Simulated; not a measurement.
**Relaxation of Ba5CaPb2**

The calculation used DFT PBEsol, scalar-relativistic, plane waves, PAW. Settings: 420 eV cutoff, 6×6×6 k-mesh, Gaussian smearing of 0.10 eV, no spin polarisation.

What was changed: 5 of 6 Ca sites taken by Ba, cell and atoms relaxed.

Spin–orbit coupling is left out, which can shift energies with elements as heavy as these.

Command:

```bash
dft run input.yaml --threads 1 --pin off --max-ram 2560MiB --backend cpu --events-out ev --progress --plain --runs-dir out
```

Input:

```yaml
crystal:
  lattice:
    - [-5.4028205795, 5.4028205795, 0.0]
    - [0.0, 5.4028205795, -5.4028205795]
    - [-5.4028205795, 0.0, -5.4028205795]
  atoms:
    - { symbol: Ba, position: [0.0, 0.5, 0.0] }
    - { symbol: Ba, position: [0.5, 0.0, 0.5] }
    - { symbol: Ca, position: [0.5, 0.0, 0.0] }
    - { symbol: Ba, position: [0.0, 0.5, 0.5] }
    - { symbol: Ba, position: [0.0, 0.0, 0.5] }
    - { symbol: Ba, position: [0.5, 0.5, 0.0] }
    - { symbol: Pb, position: [0.0, 0.0, 0.0] }
    - { symbol: Pb, position: [0.5, 0.5, 0.5] }
basis:
  ecutwfc: 420
kpoints:
  mp_grid: { grid: [6, 6, 6] }
hamiltonian:
  xc: pbesol
scf:
  occupations: { method: gaussian, width: 0.1 }
output:
  forces: true
  stress: true
  eigenvalues: true
relax:
  adjacent_minimum: "off"
  f_tol: 0.015
  max_steps: 60
  cell: { stress_tol: 0.15 }
```

F is the free energy. Steps run on the plane waves of an earlier cell, but the last one, and at times one on the way, on a freshly chosen basis, so a repeated geometry can differ a little in energy.

Steps:

| step | F − F(1) (eV) | largest force component (eV/Å) | V (Å³/atom) | P (GPa) |
| --- | --- | --- | --- | --- |
| 1 | 0.0000 | 0.000 | 39.428 | 0.26 |
| 2 | -0.0046 | 0.000 | 39.748 | 0.12 |
| 3 | -0.0061 | 0.000 | 40.024 | 0.00 |
| 4 | -0.0062 | 0.000 | 40.024 | 0.00 |

Relaxed structure:

```yaml
crystal:
  lattice:
    - [-5.45277, 5.45277, 0.00000]
    - [0.00000, 5.45277, -5.38451]
    - [-5.45277, 0.00000, -5.38451]
  atoms:
    - { symbol: Ba, position: [0.00000, 0.50000, 0.00000] }
    - { symbol: Ba, position: [0.50000, 0.00000, 0.50000] }
    - { symbol: Ca, position: [0.50000, 0.00000, 0.00000] }
    - { symbol: Ba, position: [0.00000, 0.50000, 0.50000] }
    - { symbol: Ba, position: [0.00000, 0.00000, 0.50000] }
    - { symbol: Ba, position: [0.50000, 0.50000, 0.00000] }
    - { symbol: Pb, position: [0.00000, 0.00000, 0.00000] }
    - { symbol: Pb, position: [0.50000, 0.50000, 0.50000] }
```

It takes space group I4/mmm (No. 139, tetragonal). Conventional cell: a = 7.711 Å, b = 7.711 Å, c = 10.769 Å, α = 90.00°, β = 90.00°, γ = 90.00°. Around Ba (site symmetry 2/m) lie 2 Ca at 3.83 Å and 6 Ba at 3.83 to 3.86 Å and 4 Pb at 3.83 Å. Ca (site symmetry 4/mmm) has 8 Ba at 3.83 Å and 4 Pb at 3.86 Å as nearest neighbours. Around Ba (site symmetry 4/mmm) lie 8 Ba at 3.83 Å and 4 Pb at 3.86 Å. Pb (site symmetry mmm) is surrounded by 10 Ba at 3.83 to 3.86 Å and 2 Ca at 3.86 Å.

The run converged. Time: 2.8 min on 1 thread of Arm Neoverse V1 (shared host), peak memory 0.77 GiB.